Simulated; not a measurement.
RbGdSe₂:
```yaml
crystal:
  lattice:
    - [2.13491, 1.23259, 7.94932]
    - [-2.13491, 1.23259, 7.94932]
    - [0.00000, -2.46518, 7.94932]
  atoms:
    - { symbol: Se, position: [0.23248, 0.23248, 0.23248], spin: 0.0 }
    - { symbol: Se, position: [0.76752, 0.76752, 0.76752], spin: 0.0 }
    - { symbol: Gd, position: [0.50000, 0.50000, 0.50000], spin: 7.1 }
    - { symbol: Rb, position: [0.00000, 0.00000, 0.00000] }
```

Relaxed with r²SCAN. Special points in fractions of this cell's reciprocal vectors: Γ (0.000, 0.000, 0.000); T (0.500, 0.500, 0.500); H2 (0.817, 0.183, 0.500); H0 (0.500, -0.183, 0.183); L (0.500, 0.000, 0.000); S0 (0.341, -0.341, 0.000); S2 (0.659, 0.000, 0.341); F (0.500, 0.000, 0.500).

List the band energies nearest the valence-band maximum at these points for plane-wave PAW r²SCAN.

In eV from the valence-band maximum; about four levels below and three above (degenerate sets whole), none deeper than 8.9 eV; points with the same levels are listed once.

```csv
k,below,above
Γ ↑,-1.79 -1.79 -0.28 0.00 0.00,3.06 3.06 3.20
T ↑,-1.74 -1.74 -1.07 -0.10 -0.10,3.10 3.10 3.34
H2 ↑,-2.11 -1.37 -1.37 -1.24,3.30 3.97 4.18
L ↑,-1.56 -1.48 -1.16 -0.86,2.41 4.48 4.54
S0 ↑,-2.12 -1.39 -1.36 -1.24,3.32 4.05 4.11
F ↑,-1.66 -1.63 -0.78 -0.75,2.05 4.44 4.53
Γ ↓,-1.62 -1.62 -0.56 -0.27 -0.27,2.51 2.61 2.61
T ↓,-1.57 -1.57 -1.30 -0.36 -0.36,2.49 2.61 2.61
H2 ↓,-1.96 -1.33 -1.31 -1.18,2.54 2.55 2.56
L ↓,-1.41 -1.37 -1.23 -0.92,2.54 2.56 2.58
S0 ↓,-1.98 -1.34 -1.31 -1.18,2.54 2.55 2.55
F ↓,-1.57 -1.49 -0.87 -0.81,2.53 2.54 2.56
```

Space group R-3m. The workflow started from an entry of the Crystallography Open Database (COD, 153 K). Whether it is the stable phase at ambient conditions was not checked. The cell was relaxed with r²SCAN under the symmetry of its start; its stability against distortions is not shown here. Magnetic state: ferromagnetic, the only order run, not a proven ground state. The cell computed holds one magnetic atom, so no antiferromagnetic order was within reach. The 4f shell is in the valence, and the state reached may lie above the lowest one. Other orbital occupations within this spin state were not tried. No Hubbard U is applied. Spin–orbit coupling is left out wherever it is not named.

Potentials: the later of the program's two PAW sets.
